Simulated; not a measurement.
An input:

Input:
```yaml
crystal:
  lattice:
    - [0.0, 6.333606862, 6.333606862]
    - [6.333606862, 0.0, 6.333606862]
    - [6.333606862, 6.333606862, 0.0]
  atoms:
    - { symbol: Ge, position: [0.0714988909, 0.7855033273, 0.0714988909] }
    - { symbol: Ge, position: [0.4644966727, 0.1785011091, 0.1785011091] }
    - { symbol: Ge, position: [0.0714988909, 0.0714988909, 0.7855033273] }
    - { symbol: Ge, position: [0.1785011091, 0.4644966727, 0.1785011091] }
    - { symbol: Ge, position: [0.0714988909, 0.0714988909, 0.0714988909] }
    - { symbol: Ge, position: [0.1785011091, 0.1785011091, 0.1785011091] }
    - { symbol: Ge, position: [0.7855033273, 0.0714988909, 0.0714988909] }
    - { symbol: Ge, position: [0.1785011091, 0.1785011091, 0.4644966727] }
kpoints:
  mp_grid: { grid: [6, 6, 6] }
basis: { xc_grid: 2 }
hamiltonian:
  xc: pbesol
  pseudopotentials: { kind: paw }
scf:
  occupations: { method: gaussian, width: 0.05 }
relax:
  f_tol: 0.002
  max_steps: 60
  cell: { stress_tol: 0.004 }
output: { eigenvalues: true }
```

### Question
How many symmetry operations and irreducible k-points will the run report?

### Answer
48 operations, 16 of 216 k-points.

### Question
With a cutoff of 420 eV, how many plane waves at Γ?

### Answer
9841.

It took about 3.0 core-minutes (a rough figure) on shared server cores.

Space group Fd-3m. The start of the workflow was typed in or built on a structure type. Its sites differ from those of the usual phase in this space group: another stacking or structure type. The cell was relaxed with PBEsol under the symmetry of its start; its stability against distortions is not shown here.

Potentials: the later of the program's two PAW sets.

The program is a plane-wave DFT code.
